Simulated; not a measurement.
AlCuBr₄ in space group P-42c (No. 112; Al on 2b, Cu on 2f, Br on 8n) at seven volumes, plane-wave PAW r²SCAN, shape and atoms relaxed at each. One row is withheld.

```csv
V (Å³/atom),P (GPa),gap on the k-mesh (eV)
26.680,1.69,2.88
27.559,0.98,2.82
28.439,0.43,2.76
29.318,0.00,2.72
30.198,?,?
31.078,-0.62,2.64
31.957,-0.84,2.60
```

Question: Fit the shown pressures and predict the withheld one.

Answer: Third-order Birch–Murnaghan: P = (3/2)B₀(x^(7/2) − x^(5/2))[1 + (3/4)(B′ − 4)(x − 1)] with x = (V₀/V)^(2/3). Least squares on the six rows gives V₀ = 29.303 Å³/atom, B₀ = 13.05 GPa, B′ = 6.91. At V = 30.198, x = 0.9801 and P = -0.35 GPa. The run itself gave -0.34 GPa.

Question: Do the same for the gap.

Answer: A parabola in y = ln(V/V₀) gives E_g = 2.72 + (-1.5)y + (2)y² eV; at y = 0.0301 the fit with unrounded coefficients gives 2.67 eV. The run gave 2.68 eV.

The workflow started from a Materials Project entry (that database holds measured and hypothetical structures alike); the Crystallography Open Database files this formula in space group No. 112, but the cells were not matched. Whether it is the stable phase at ambient conditions was not checked. Symmetry was held in the r²SCAN relaxation; whether a distortion lowers the energy is not shown. The run is not spin-polarised. Spin–orbit coupling is left out wherever it is not named.

Potentials: the later of the program's two PAW sets.
